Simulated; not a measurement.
The relaxed structure here is a generated cell of TiC: the first start was made by placing the elements on the sites of a structure type, and the end was not matched to a known phase here, so it may be hypothetical. Known forms of TiC include space group No. 225.

One stationary structure of TiC. Space group P6/mmm (No. 191). The numbers are results of PBEsol (plane waves to 420 eV, PAW, scalar-relativistic), not measurements.

```cif
data_C3Ti3
_chemical_formula_sum 'Ti3 C3'
_space_group_name_H-M_alt 'P 1'
_space_group_IT_number 1
_cell_length_a 5.27192
_cell_length_b 5.27192
_cell_length_c 2.94652
_cell_angle_alpha 90.000
_cell_angle_beta 90.000
_cell_angle_gamma 120.000
loop_
_space_group_symop_operation_xyz
  'x, y, z'
loop_
_atom_site_label
_atom_site_type_symbol
_atom_site_fract_x
_atom_site_fract_y
_atom_site_fract_z
_atom_site_occupancy
Ti1 Ti 0.50000 0.00000 0.00000 1
Ti2 Ti 0.50000 0.50000 0.00000 1
Ti3 Ti 0.00000 0.50000 0.00000 1
C1 C 0.00000 0.00000 0.00000 1
C2 C 0.33333 0.66667 0.50000 1
C3 C 0.66667 0.33333 0.50000 1
```

```json
{
 "volume_per_atom": "11.82 Å³",
 "band_gap": "zero (metallic)",
 "Density of states at the Fermi level": "about 0.97 states/eV/atom (0.05 eV Fermi–Dirac broadening, 10×10×16 k-mesh)",
 "shortest_distances": "C–Ti 2.12 Å; Ti–Ti 2.64 Å; C–C 2.95 Å",
 "k-mesh": "10×10×16"
}
```

Band energies at high-symmetry points (eV from the Fermi level; labels of this space group; no spin-orbit coupling), from −5 eV up to 1.6 eV:

```tsv
point	energies
Γ	-4.58 -4.58 -3.86 -2.37 -2.37 -1.98 -0.74 -0.74 0.64 1.32 1.32 1.43 1.43
M	-4.73 -3.30 -2.95 -2.81 -2.07 -1.74 -1.73 -1.51 -1.21 1.02 1.27
K	-4.04 -3.45 -3.45 -2.40 -2.40 -2.00 -1.79 -1.79 -0.18 -0.18 1.23
A	-3.73 -3.73 -1.73 -1.32 -1.21 -1.21 -0.76 -0.76 -0.18 -0.18 1.13 1.13
L	-4.12 -3.55 -2.79 -2.67 -2.12 -2.04 -1.24 -0.27 0.13 1.00
H	-4.36 -4.36 -4.08 -2.67 -2.67 -2.39 -1.81 -1.81 -0.03 -0.03
```

No spin polarisation in the result.

The run could not lose the symmetry of its start: the end is stationary, and may be a saddle point rather than a minimum.

All atoms sit on sites fixed by symmetry, so only the cell could relax.
